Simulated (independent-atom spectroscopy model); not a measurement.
**X-ray reflectivity of GaAs / SiO₂**

Calculated: specular X-ray reflectivity by Parratt recursion with Névot-Croce roughness and Henke factors; no beam divergence or background; θ is the grazing angle of incidence, not 2θ. Photon energy 17479.3 eV; layers from the top.

```csv
layer,density (g/cm³),thickness (nm),roughness of its top (nm)
GaAs,5.3,11.8,0.5
SiO₂,2.2,substrate,0.3
```

(θ (°), log₁₀ R): (0.090, -0.04), (0.130, -0.21), (0.170, -0.69), (0.210, -1.89), (0.250, -2.13), (0.290, -1.99), (0.330, -2.45), (0.370, -3.58), (0.410, -3.06), (0.450, -2.92), (0.490, -3.29), (0.530, -4.43), (0.570, -3.89), (0.610, -3.61), (0.650, -3.87), (0.690, -4.90), (0.730, -4.71), (0.770, -4.23), (0.810, -4.37), (0.850, -5.15), (0.890, -5.67), (0.930, -4.84), (0.970, -4.84), (1.010, -5.40), (1.050, -6.81), (1.090, -5.45), (1.130, -5.32), (1.170, -5.69), (1.210, -6.76), (1.250, -6.08), (1.290, -5.81), (1.330, -6.02), (1.370, -6.68), (1.410, -6.65), (1.450, -6.31), (1.490, -6.40), (1.530, -6.83), (1.570, -7.06), (1.610, -6.80), (1.650, -6.81), (1.690, -7.08), (1.730, -7.36), (1.770, -7.27), (1.810, -7.23), (1.850, -7.41), (1.890, -7.64), (1.930, -7.68), (1.970, -7.66), (2.010, -7.77), (2.050, -7.96)

The reflectivity stays below one half from 0.17° on. Away from its ends the grid shows 10 minima deeper than 0.02 in log₁₀ R, and log₁₀ R is -8.0 at 2.05°.
